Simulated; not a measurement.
Input:

SrS:
```yaml
crystal:
  lattice:
    - [0.00000, 3.01776, 3.01776]
    - [3.01776, 0.00000, 3.01776]
    - [3.01776, 3.01776, 0.00000]
  atoms:
    - { symbol: Sr, position: [0.00000, 0.00000, 0.00000] }
    - { symbol: S, position: [0.50000, 0.50000, 0.50000] }
```

This is the HSE06-relaxed structure.

Q: All from the unnamed program at the HSE06 level (PAW), unless another level is named. Predict the band gap.

A: 3.46 eV (indirect).

Q: Predict the valence-band maximum.

A: at Γ.

Q: What about the conduction-band minimum?

A: at X (3 equivalent valleys).

Space group Fm-3m (rock salt). Symmetry was held in the HSE06 relaxation. The hybrid was solved on a coarse mesh, the path and, where they were found, the r²SCAN edge points; its band edges are the extreme levels among these. Scalar-relativistic: spin–orbit coupling is off unless named, which matters more the heavier the elements.

Potentials: the later of the program's two PAW sets.
